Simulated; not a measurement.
InS:
```
CELL_PARAMETERS angstrom
      4.37733     0.00000     0.00000
      0.00000    10.68074     0.00000
      0.00000     0.00000     3.95041
ATOMIC_POSITIONS crystal
  In 0.37994 0.62011 0.50000
  In 0.62006 0.37989 0.50000
  In 0.87994 0.87989 0.00000
  In 0.12006 0.12011 0.00000
  S  0.51014 0.84962 0.50000
  S  0.48986 0.15038 0.50000
  S  0.01014 0.65038 0.00000
  S  0.98986 0.34962 0.00000
```

Relaxed with PBEsol. Special points in fractions of this cell's reciprocal vectors: Γ (0.000, 0.000, 0.000); X (0.500, 0.000, 0.000); S (0.500, 0.500, 0.000); Y (0.000, 0.500, 0.000); Z (0.000, 0.000, 0.500); U (0.500, 0.000, 0.500); R (0.500, 0.500, 0.500); T (0.000, 0.500, 0.500).

List the band energies nearest the valence-band maximum at these points for PBEsol in a plane-wave PAW code.

In eV from the valence-band maximum; about four levels below and three above (degenerate sets whole), none deeper than 8.9 eV; points with the same levels are listed once.

```csv
k,below,above
Γ,-1.81 -1.30 -1.27 -0.76,1.18 2.44 2.97
X,-0.95 -0.95 -0.46 -0.46,1.84 1.84 2.95 2.95
S,-1.69 -1.69 -0.29 -0.29,1.73 1.73 3.06 3.06
Y,-1.50 -1.50 -1.24 -1.24,1.20 1.20 3.38 3.38
Z,-1.26 -1.26 -1.01 -1.01,1.98 1.98 2.82 2.82
U,-2.79 -2.79 -1.99 -1.99,2.08 2.08 3.57 3.57
R,-2.83 -2.83 -1.19 -1.19,1.09 1.09 3.78 3.78
T,-1.48 -1.48 -0.96 -0.96,1.91 1.91 2.83 2.83
```

Space group Pnnm. The first step of the workflow began from a Materials Project structure, measured or hypothetical; the Crystallography Open Database files this formula in space group No. 58, but the cells were not matched. Whether it is the stable phase at ambient conditions was not checked. The cell was relaxed with PBEsol under the symmetry of its start; whether a distortion lowers the energy is not shown. Spin–orbit coupling is left out wherever it is not named.

Potentials: the later of the program's two PAW sets.
